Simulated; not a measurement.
Here is the system:

MgO:
```
CELL_PARAMETERS angstrom
      3.48466     0.00000     0.00000
     -1.74233     3.01781     0.00000
      0.00000     0.00000     4.18429
ATOMIC_POSITIONS crystal
  Mg 0.66667 0.33333 0.75000
  Mg 0.33333 0.66667 0.25000
  O  0.66667 0.33333 0.25000
  O  0.33333 0.66667 0.75000
```

This is the HSE06-relaxed structure.

Question: All from plane-wave PAW HSE06, unless another level is named. Predict the band gap.

Answer: 5.05 eV (direct).

Question: And the valence-band maximum?

Answer: at Γ.

Space group P6_3/mmc. The first step of the workflow began from a Materials Project structure, measured or hypothetical; the Crystallography Open Database copy checked does not list it. It is not the phase usual at ambient conditions (space group No. 225). Symmetry was held in the HSE06 relaxation; its stability against distortions is not shown here. The hybrid was solved on a coarse mesh, the path and, where they were found, the r²SCAN edge points; its band edges are the extreme levels among these.

Potentials: the earlier of the program's two PAW sets. The files were generated under PBE; for other functionals the program regenerates the frozen cores, and for LDA and PBEsol the local potential too.
